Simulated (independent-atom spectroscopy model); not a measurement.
**X-ray reflectivity of HfO₂ / GaN**

Simulated: specular X-ray reflectivity by Parratt recursion with Névot-Croce roughness and Henke factors; no beam divergence or background; θ is the grazing angle of incidence, not 2θ. Photon energy 8047.8 eV; layers from the top.

| layer | density (g/cm³) | thickness (nm) | roughness of its top (nm) |
| --- | --- | --- | --- |
| HfO₂ | 9.13 | 6.83 | 0.64 |
| GaN | 6.15 | substrate | 0.89 |

```tsv
θ (°)	log₁₀ R
0.1	-0.02
0.15	-0.02
0.2	-0.04
0.25	-0.05
0.3	-0.08
0.35	-0.31
0.4	-0.61
0.45	-0.87
0.5	-1.15
0.55	-1.44
0.6	-1.75
0.65	-2.07
0.7	-2.37
0.75	-2.61
0.8	-2.74
0.85	-2.80
0.9	-2.84
0.95	-2.90
1	-2.99
1.05	-3.11
1.1	-3.25
1.15	-3.41
1.2	-3.59
1.25	-3.78
1.3	-3.95
1.35	-4.09
1.4	-4.19
1.45	-4.26
1.5	-4.32
1.55	-4.39
1.6	-4.48
1.65	-4.58
1.7	-4.70
1.75	-4.83
1.8	-4.97
1.85	-5.12
1.9	-5.26
1.95	-5.39
2	-5.50
2.05	-5.61
2.1	-5.71
2.15	-5.81
2.2	-5.91
2.25	-6.02
2.3	-6.14
2.35	-6.26
2.4	-6.39
2.45	-6.53
2.5	-6.66
2.55	-6.80
```

The reflectivity stays below one half from 0.35° on. Away from its ends the grid shows no minima deeper than 0.02 in log₁₀ R, and log₁₀ R is -6.8 at 2.55°.
